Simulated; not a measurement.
PdF₄ (space group Fdd2)

```yaml
crystal:
  lattice:
    - [0.00000, 4.65511, 2.97328]
    - [4.60831, 0.00000, 2.97328]
    - [4.60831, 4.65511, 0.00000]
  atoms:
    - { symbol: Pd, position: [0.73817, 0.73817, 0.26183] }
    - { symbol: Pd, position: [0.98817, 0.98817, 0.51183] }
    - { symbol: F, position: [0.57075, 0.97976, 0.73409] }
    - { symbol: F, position: [0.97976, 0.57075, 0.71540] }
    - { symbol: F, position: [0.53460, 0.51591, 0.27024] }
    - { symbol: F, position: [0.51591, 0.53460, 0.67925] }
    - { symbol: F, position: [0.98495, 0.00336, 0.20873] }
    - { symbol: F, position: [0.00336, 0.98495, 0.80297] }
    - { symbol: F, position: [0.44703, 0.04127, 0.24664] }
    - { symbol: F, position: [0.04127, 0.44703, 0.26505] }
```

Equation-of-state scan: isotropic scaling of the cell above, V₀ being its volume. The atoms relax within the cell's symmetry.

The numbers are results of PBEsol (plane waves to 420 eV, PAW, scalar-relativistic), not measurements. k mesh 8×8×8 (Γ-centred), Fermi-Dirac smearing 0.05 eV. The energy includes the smearing's −TS. Stress and pressure are positive under compression. With the shape held, the modulus is that of even scaling; a crystal free to change shape is softer. PdF4 is run without spin polarisation and with no Hubbard U. PdF4 was relaxed with its symmetry unable to fall. ΔE is measured from the relaxed starting cell.

| V (Å³/atom) | ΔE (meV/atom) |
|---|---|
| 11.991 | withheld |
| 12.144 | 4.3 |
| 12.297 | 2.4 |
| 12.450 | 1.2 |
| 12.604 | 0.3 |
| 12.757 | 0.0 |
| 12.910 | 0.3 |
| 13.063 | 1.0 |
| 13.216 | 2.2 |
| 13.369 | 4.0 |
| 13.522 | 6.1 |

Fit a third-order Birch-Murnaghan form (E₀, V₀, B₀, B₀′ free) to the given rows and predict ΔE at V = 11.991.

Least squares on the 10 given rows: ΔE = E₀ + (9V₀B₀/16)·y²·[2 + (B₀′ − 4)y], y = (V₀/V)^(2/3) − 1, with V₀ = 12.764 Å³/atom, B₀ = 44.51 GPa (160.2 GPa = 1 eV/Å³; the term in eV is multiplied by 1000), B₀′ = 0.25, E₀ = 0.04 meV/atom; root-mean-square residual 0.04 meV/atom. At 11.991 the fit gives 6.7 meV/atom; the calculation gives 6.8 meV/atom, so the extrapolation is off by -0.1 (-1.5 %). For the pressure the fit gives 2.77 GPa against the computed 2.98 GPa.

(Under strain, the slope of the energy per volume gives the stress and its curvature an elastic modulus.)
